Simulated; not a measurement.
SnS in space group P-6m2 (No. 187; Sn on 1a, S on 1f) at seven volumes, the unnamed program at the PBE level (PAW), shape and atoms relaxed at each. One row is withheld.

| V (Å³/atom) | P (GPa) |
|---|---|
| 22.801 | ? |
| 23.553 | 2.35 |
| 24.304 | 1.18 |
| 25.056 | 0.00 |
| 25.808 | -1.28 |
| 26.559 | -2.37 |
| 27.311 | -3.32 |

### Question
Fit the shown pressures and predict the withheld one.

### Answer
P = (3/2)B₀(x^(7/2) − x^(5/2))[1 + (3/4)(B′ − 4)(x − 1)] with x = (V₀/V)^(2/3). Least squares on the six rows gives V₀ = 25.019 Å³/atom, B₀ = 39.5 GPa, B′ = 0.25. At V = 22.801, x = 1.0638 and P = 3.62 GPa. The run itself gave 3.98 GPa, so the extrapolation falls short. Most solids have B′ near 4. The fitted 0.25 shouldn't be read as a property of this crystal: the shown pressures don't change evenly with volume, and only one k-mesh (12×12×11) was run, so mesh error and a real electronic change can't be told apart.

The cell is a constructed one: a structure type filled with these elements; neither database checked (COD, Materials Project) lists it. It is not the phase usual at ambient conditions (space group No. 62). The cell was relaxed with PBE under the symmetry of its start; whether a distortion lowers the energy is not shown. Scalar-relativistic: spin–orbit coupling is off unless named, which matters more the heavier the elements.

Potentials: the later of the program's two PAW sets.
